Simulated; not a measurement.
AlN (rock salt, Fm-3m), plane-wave PAW PBEsol, all energies at zero smearing, with the estimated change up to a 700 eV cutoff added, with one set of potentials and settings (totals compare only within such a set). Cell of 2 atoms (1 Al, 1 N): -905.760 eV.

```tsv
element	reference phase	E (eV/atom)
Al	Fm-3m, 1 atoms in the cell	-524.5512
N	Pa-3, 8 atoms in the cell	-378.4910
```

Formation energy per atom, worked out: (-905.760 − 1×(-524.5512) − 1×(-378.4910))/2 = -1.359 eV/atom (-131 kJ per mol of atoms), at 0 K, without zero-point energy or fitted corrections.

This is a known high-pressure phase of the composition, computed here at zero pressure and temperature. The cell was relaxed with PBEsol under the symmetry of its start; phonons on a q-mesh show no instability. The volume moved by -16 % from the start of the relaxation. The references are the lowest solids computed at this level, not always the standard phases (solids in place of the gases).

Potentials: the earlier of the program's two PAW sets. The files were generated under PBE; for other functionals the program regenerates the frozen cores, and for LDA and PBEsol the local potential too.
